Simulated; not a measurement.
The relaxed structure here is a generated cell of ZrN: the first start was made by placing the elements on the sites of a structure type, and the end was not matched to a known phase here, so it may be hypothetical. Known forms of ZrN include space group No. 225.

One stationary structure of ZrN. Space group I4₁md (No. 109). These are PBE (plane waves to 420 eV, PAW, scalar-relativistic) values and carry that method's errors.

```xyz
4
Lattice="-1.5001 1.5001 5.5178 1.5001 -1.5001 5.5178 1.5001 1.5001 -5.5178" Properties=species:S:1:pos:R:3 pbc="T T T"
Zr     0.0000     0.0000     0.0365
Zr     0.0000     1.5001     2.7954
N      0.0000     0.0000     4.5543
N      1.5001     0.0000     1.7954
```

For ZrN, the volume per atom is 12.42 Å³ and the density is 7.04 g/cm³. The band gap comes out as zero (metallic). The density of states at the Fermi level is about 0.68 states/eV/atom (0.05 eV Fermi–Dirac broadening, 22×22×22 k-mesh). The shortest distances comes out as N–Zr 2.31 Å; Zr–Zr 3.00 Å; N–N 3.00 Å and the k-mesh comes out as 22×22×22.

Band energies at high-symmetry points (eV from the Fermi level; labels of this space group; no spin-orbit coupling), from −5 eV up to 2.5 eV:

```
point                                         energies
-----  -----------------------------------------------
Γ       -3.60 -2.88 -2.88 -2.10 -2.10 -1.63 -1.54 2.25
X                    -4.96 -4.96 -3.30 -3.30 0.72 0.72
P                    -4.73 -4.73 -3.46 -3.46 0.79 0.79
N                   -3.58 -3.49 -2.64 -2.55 -1.08 0.04
M      -4.84 -4.84 -3.34 -3.34 -2.10 -2.10 -1.56 -1.56
S              -3.52 -3.46 -2.67 -2.67 -1.09 0.24 2.28
S0             -3.52 -3.46 -2.67 -2.67 -1.09 0.24 2.28
R                    -4.90 -4.90 -3.28 -3.28 0.71 0.71
```

No spin polarisation in the result.

The run could not lose the symmetry of its start: the end is stationary, and may be a saddle point rather than a minimum.
